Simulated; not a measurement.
Li3N (P6/mmm), relaxed and computed with several functionals (plane waves, PAW). Much of their spread follows the volume that each gives.

```
functional  V (Å³/atom)  B₀ by P(V) fit (GPa)
----------  -----------  --------------------
r²SCAN            10.88                  56.2
LDA               10.29                  60.9
PBEsol            10.83                  54.6
HSE06             10.74                     ?
PBE               11.05                  53.1
```

Question: Fit a straight line to ln B₀ against ln V and predict the withheld value.

Answer: Least squares on the 4 shown rows: ln B₀ = -1.84 × ln V + (8.399), with a scatter of 1 %. For HSE06 this gives 56.3. The run itself gave 58.5, outside the scatter: the line misses something about this case.

Unstable at this level: Li3N, P6/mmm (Li on 1b, Li on 2c, N on 1a) with LDA; Li3N, P6/mmm (Li on 1b, Li on 2c, N on 1a) with PBEsol; Li3N, P6/mmm (Li on 1b, Li on 2c, N on 1a) with PBE. All cells were relaxed under the symmetry of their starts (and spin orders); stability against distortions was not tested throughout.

Potentials: the later of the program's two PAW sets.

The program is a plane-wave DFT code.
